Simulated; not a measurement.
One crystal and one scan (scan of one atom of the cell) at two levels, PBE (plane waves to 420 eV, PAW, scalar-relativistic) and r2SCAN (plane waves to 500 eV, PAW, scalar-relativistic), each from its own relaxed cell and on its own mesh. The cell shown is that of PBE.

Relaxed Mg2Si (antifluorite type, space group Fm-3m):

```xyz
3
Lattice="0.0000 3.1824 3.1824 3.1824 0.0000 3.1824 3.1824 3.1824 0.0000" Properties=species:S:1:pos:R:3 pbc="T T T"
Si     0.0000     0.0000     0.0000
Mg     1.5912     1.5912     1.5912
Mg     4.7736     4.7736     4.7736
```

In this cell atom 1 (Si, nearest neighbour Mg at 2.756 Å; its periodic images, 4.5 Å or more away, move with it) is moved by s along Cartesian [110], unit vector (0.707, 0.707, 0.000); all other atoms and the cell stay fixed.

Energies are smeared free energies. Mg2Si was relaxed with its symmetry unable to fall. Percentages come from the unrounded values. Both scans cover s from -0.550 to 0.550 Å.

Results of PBE:

```
Quantity                                                                                                                  Result
----------------------------------------------------------------  --------------------------------------------------------------
Lattice constant a (Å)                                                                                                     6.365
Energy at s = 0.550 Å (meV/cell)                                                                                             873
Force along the line at s = -0.550 Å (eV/Å)                                                                                3.646
Force constant k = d²E/ds² at s = 0 (finite differences) (eV/Å²)                                                            4.86
Symmetry of the curve                                                                              even: the same for both signs
Shape of the curve                                                a single well with its minimum at or next to zero displacement
```

Problem. What does r2SCAN give for the same quantities?

Solution. 
```tsv
quantity	r2SCAN	PBE − r2SCAN
Lattice constant a (Å)	6.338	+0.027 (+0.4 %)
Energy at s = 0.550 Å (meV/cell)	946	-73 (-7.7 %)
Force along the line at s = -0.550 Å (eV/Å)	3.935	-0.289 (-7.4 %)
Force constant k = d²E/ds² at s = 0 (finite differences) (eV/Å²)	5.29	-0.43 (-8.3 %)
```

PBE gives the higher value for: lattice constant a. PBE gives the lower value for: energy at s = 0.550 Å; force along the line at s = -0.550 Å; force constant k = d²E/ds² at s = 0. Both give the same symmetry of the curve: even: the same for both signs. Neither level is exact: the differences show how much the result hangs on the functional.

(For displaced atoms, the force is minus the slope of the energy, and its curvature is a force constant, which sets phonon frequencies.)
